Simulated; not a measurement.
AlN:
```
AlN
1.0
    3.10664     0.00000     0.00000
   -1.55332     2.69043     0.00000
    0.00000     0.00000     4.97863
Al N
2 2
Direct
  0.66667   0.33333   0.00341
  0.33333   0.66667   0.50341
  0.66667   0.33333   0.62179
  0.33333   0.66667   0.12179
```

This is the r²SCAN-relaxed structure.

Question: All from r²SCAN in a plane-wave PAW code, unless another level is named. Give the Bader charges.

Answer: Al +2.49, N -2.49 e.

Space group P6_3mc (wurtzite). The r²SCAN relaxation kept the symmetry of its start.

Potentials: the later of the program's two PAW sets.
